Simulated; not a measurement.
The relaxed structure here is a generated cell of TaN: the first start was made by placing the elements on the sites of a structure type, and the end was not matched to a known phase here, so it may be hypothetical. Known forms of TaN include space group No. 225.

One stationary structure of TaN. Computed with r2SCAN (plane waves to 500 eV, PAW, scalar-relativistic).

```cif
data_N4Ta4
_chemical_formula_sum 'Ta4 N4'
_space_group_name_H-M_alt 'P 1'
_space_group_IT_number 1
_cell_length_a 4.39736
_cell_length_b 4.39736
_cell_length_c 4.39736
_cell_angle_alpha 90.000
_cell_angle_beta 90.000
_cell_angle_gamma 90.000
loop_
_space_group_symop_operation_xyz
  'x, y, z'
loop_
_atom_site_label
_atom_site_type_symbol
_atom_site_fract_x
_atom_site_fract_y
_atom_site_fract_z
_atom_site_occupancy
Ta1 Ta 0.23051 0.23051 0.23051 1
Ta2 Ta 0.73051 0.26949 0.76949 1
Ta3 Ta 0.76949 0.73051 0.26949 1
Ta4 Ta 0.26949 0.76949 0.73051 1
N1 N 0.76867 0.76867 0.76867 1
N2 N 0.26867 0.73133 0.23133 1
N3 N 0.23133 0.26867 0.73133 1
N4 N 0.73133 0.23133 0.26867 1
```

Task: Find the space group and the Wyckoff positions (tolerance 0.01 Å).

Result: Space group P2₁3 (No. 198); a = b = c = 4.3974 Å, α = β = γ = 90.00°

```json
[
 {"atom": "Ta", "site": "4a", "symmetry": ".3.", "x": "0.2305", "y": "0.2305", "z": "0.2305"},
 {"atom": "N", "site": "4a", "symmetry": ".3.", "x": "0.7687", "y": "0.7687", "z": "0.7687"}
]
```

Task: Give the shortest distances between elements (the closest pairs, up to four, under 3.6 Å).

Result: N–Ta 2.20 Å; Ta–Ta 3.00 Å; N–N 3.00 Å.

```yaml
volume_per_atom: 10.63 Å³
density: 15.23 g/cm³
band_gap: zero (metallic)
Density of states at the Fermi level: about 0.45 states/eV/atom (0.05 eV Fermi–Dirac broadening, 11×11×11 k-mesh)
```

No spin polarisation in the result.

The run could not lose the symmetry of its start, so the end can be a saddle point.
